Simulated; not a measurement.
From formation energies to a reaction energy: Hg2H2Pd

These are results of an electronic-structure code, DFT PBE, scalar-relativistic, plane waves, PAW, not measurements. Settings: cutoff 420 eV, Γ-centred meshes spaced at most about 0.3 Å⁻¹, and about 0.25 Å⁻¹ or finer for metals (2π included), Gaussian smearing. No spin polarisation.

Energies over the elements count from the elements' standard structures at the same level (H₂ as a molecule), with no fitted energy shifts. The references include crystalline Hg.

These are static total energies at zero pressure. Spin–orbit coupling, which can matter for Hg, is left out. With hydrogen, zero-point motion can shift formation energies by some tens of meV/atom.

A trial structure of Hg2H2Pd (reached from: CaFe2As2 type (I4/mmm); relaxed: space group I4/mmm (No. 139), a = 3.163 Å, c = 13.611 Å) has a formation energy of 0.409 eV/atom. At its composition the lowest mixture among the elements and 5 reference phases computed alike (others may be missing) consists of these:

| phase | source | ΔE_f (eV/atom) |
| --- | --- | --- |
| Hg (solid) | element | -0.019 |
| H2 (gas) | element | 0.000 |
| HgPd (P4/mmm) | COD | -0.182 |

The lowest database cell of Hg (-0.019) lies slightly below the reference, hence the non-zero entry.

**Question.** Write the balanced decomposition and find its energy per atom, per formula unit and per mole of formula units.

**Answer.** Balancing Hg, H and Pd gives Hg2H2Pd → Hg + H2 + HgPd. The left side holds 5 atoms, and the products take 1/5 (Hg), 2/5 (H2) and 2/5 (HgPd) of them. The mixture therefore lies at 1/5 × (-0.019) + 2/5 × (0.000) + 2/5 × (-0.182) = -0.077 eV/atom. The reaction energy is -0.077 − (0.409) = -0.486 eV/atom. Times 5 atoms that is -2.430 eV per Hg2H2Pd, and times 96.485 it is -234 kJ per mole of Hg2H2Pd. Decomposition is downhill, so the trial structure is unstable against this mixture. Entropy of the gas would favour the products further at finite temperature.
